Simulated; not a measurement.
What strain does to KH (zincblende)

KH in the zincblende structure, relaxed with r2SCAN. It is cubic, F-43m (No. 216); a = 6.208 Å in the conventional setting, 29.91 Å³ an atom. K is surrounded by 4 H at 2.69 Å; H is surrounded by 4 K at 2.69 Å.

The axes x, y and z are those of this cell:
```xyz
2
Lattice="0.0000 3.1042 3.1042 3.1042 0.0000 3.1042 3.1042 3.1042 0.0000" Properties=species:S:1:pos:R:3 pbc="T T T"
K     0.0000    0.0000    0.0000
H     1.5521    1.5521    1.5521
```

Unstrained: The PBE gap is indirect, 3.645 eV (X to L), below the direct gap of 3.805 eV at X. With r2SCAN the valence top lies at X and the conduction bottom at L, 3.946 eV higher; the smallest vertical gap, at X, is 4.182 eV. HSE06 gives an indirect gap of 4.598 eV, from X to L; the least direct gap is 4.819 eV at X. Meshes: PBE 8×8×8, r2SCAN 8×8×8, HSE06 6×6×6. Strains are changes of length per length. After each strain the atoms were relaxed again with r2SCAN within the symmetry that the strain leaves, so tilts or polar shifts that break it weren't tested; points keep the names that they have in the unstrained zone. All values are calculated for a non-magnetic cell, which may be hypothetical.

Changes of the least gap in eV (an overlap counts as a negative gap):

| strain | volume change (%) | space group | PBE | r2SCAN | HSE06 | energy rise, r2SCAN (meV/atom) |
| --- | --- | --- | --- | --- | --- | --- |
| uniaxial +4.11 % along z | +4.1 | I-4m2 | -0.061 | -0.059 | -0.075 | 2.0 |
| uniaxial +3.52 % along x | +3.5 | I-4m2 | -0.052 | -0.051 | -0.064 | 1.5 |
| epitaxial -5.75 % in the plane normal to [111], free normal strain +3.65 % | -7.9 | R3m | -0.304 | -0.285 | -0.282 | 11.8 |

Uniaxial +4.11 % along z, other directions held. HSE06: the gap goes from 4.598 to 4.523 eV (-0.075 eV). Stress change with r2SCAN, compression positive: xx -0.35, yy -0.35, zz -0.45 GPa.

Uniaxial +3.52 % along x, other directions held. HSE06: the gap goes from 4.598 to 4.534 eV (-0.064 eV). Stress change with r2SCAN, compression positive: xx -0.38, yy -0.31, zz -0.31 GPa.

Epitaxial -5.75 % in the plane normal to [111], free normal strain +3.65 %. HSE06: the gap goes from 4.598 to 4.316 eV (-0.282 eV). Stress change with r2SCAN, compression positive: xx +0.85, yy +0.85, zz +0.85, xy -0.40, xz -0.40, yz -0.40 GPa.

The meshes of the hybrids are coarse, so their gaps aren't converged to the digits shown.

Wall times with 2 atoms in the input: PBE single point (4 runs), 1.1 to 1.9 s each; r2SCAN single point (4 runs), 3.1 to 5.8 s each; HSE06 single point (4 runs), 24 to 61 s each. They ran on 2 to 4 threads (processor not recorded). This isn't a like-for-like benchmark. The program was a development build.
